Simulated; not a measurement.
## Mechanical response of BeRh (Pm-3m)

```
Be Rh
1.0
     2.75349    0.00000    0.00000
     0.00000    2.75349    0.00000
     0.00000    0.00000    2.75349
Be Rh
1 1
Cartesian
  0.0000 0.0000 0.0000
  1.3767 1.3767 1.3767
```

Level of theory, where no other is named: PBEsol, all-electron LAPW, scalar-relativistic. k mesh 16×16×16, Fermi-Dirac smearing of 0.100 eV, basis error target 1 meV/atom. The cell was relaxed by PAW under this functional. This phase needn't be the one found at ambient conditions.

The cell is cubic and carries a residual pressure of -0.04 GPa at this level. Each strain component that symmetry leaves independent is applied at ±0.003, the ions relax wherever a strain frees them, and the stress (tension positive, GPa) is read. Shears are engineering strains, γ = 2ε.

```tsv
strain	size	σxx	σyy	σzz	σyz	σxz	σxy
xx	-0.003	-1.1934	-0.3698	-0.3698	0.0000	0.0000	0.0000
xx	+0.003	1.2511	0.4531	0.4531	0.0000	0.0000	0.0000
yz	-0.003	0.0430	0.0436	0.0436	-0.3205	0.0000	0.0000
yz	+0.003	0.0430	0.0436	0.0436	0.3205	0.0000	0.0000
```

A central difference gives one constant, for example C11 ≈ (1.2511 − (-1.1934))/(0.006) = 407.4 GPa; the program then imposes the crystal's symmetry on the whole matrix.

Problem. What are the independent elastic constants?

Solution. C11 = 407.4, C12 = 137.1, C44 = 106.8 GPa.

Problem. Do they meet the Born conditions?

Solution. C11 − C12 = 270.3, C11 + 2C12 = 681.7 and C44 = 106.8 GPa must all be positive, so the crystal is elastically stable; that says nothing yet of its phonons.

Problem. What moduli does a random aggregate of grains have?

Solution. B = (C11 + 2C12)/3 = 227.2 GPa. G_V = (C11 − C12 + 3C44)/5 = 118.2 and G_R = 5(C11 − C12)C44/(4C44 + 3(C11 − C12)) = 116.6, so G_H = 117.4 GPa. Then E = 9BG/(3B + G) = 300.4 GPa, ν = (3B − 2G)/(6B + 2G) = 0.280 and B/G = 1.94, on the ductile side of Pugh's 1.75 (a rule of thumb).

Problem. With the density of 8.903 g/cm³, how fast does sound travel, and what Debye temperature follows?

Solution. 

| direction | slow (m/s) | middle (m/s) | fast (m/s) |
| --- | --- | --- | --- |
| [100] | 3464 | 3464 | 6765 |
| [110] | 3464 | 3896 | 6526 |
| [111] | 3758 | 3758 | 6444 |

The mean of v⁻³ over directions and branches gives v_m = 4041 m/s and θ_D = (ħ/k_B) v_m (6π²n)^(1/3) = 550 K, n being atoms per volume. Young's modulus spans 277 to 338 GPa over directions, and the universal anisotropy index is 0.07.

Problem. How far do the constants move if PAW replaces LAPW in the same cell?

Solution. 

```
constant  LAPW (GPa)  PAW (GPa)  difference
     C11       407.4      407.6         0.2
     C12       137.1      137.4         0.3
     C44       106.8      106.7        -0.1
```

Problem. What happens at 20 GPa (cell relaxed there)?

Solution. The volume falls to 0.9283 of its value, and C11 = 543.8, C12 = 196.8, C44 = 134.1 GPa (slopes of the stress), in this structure whether or not another phase takes over.

Known limits: responses of metals move with mesh and smearing; the frozen-core PAW files of the compared runs were fitted under PBE, their cores solved anew for this functional.

Timing: 3 timed runs behind this (PBEsol elastic-constant; inputs of 2 atoms) took 37 s to 4.5 min of wall time each, on one thread of Intel Xeon Platinum 8259CL (Skylake/Cascade Lake). Launch command: `dft run input.yaml --threads 1 --pin off --max-ram 2560MiB --backend cpu --events-out ev --progress --plain --runs-dir out`. The hosts were shared with other jobs. The program was a development build.
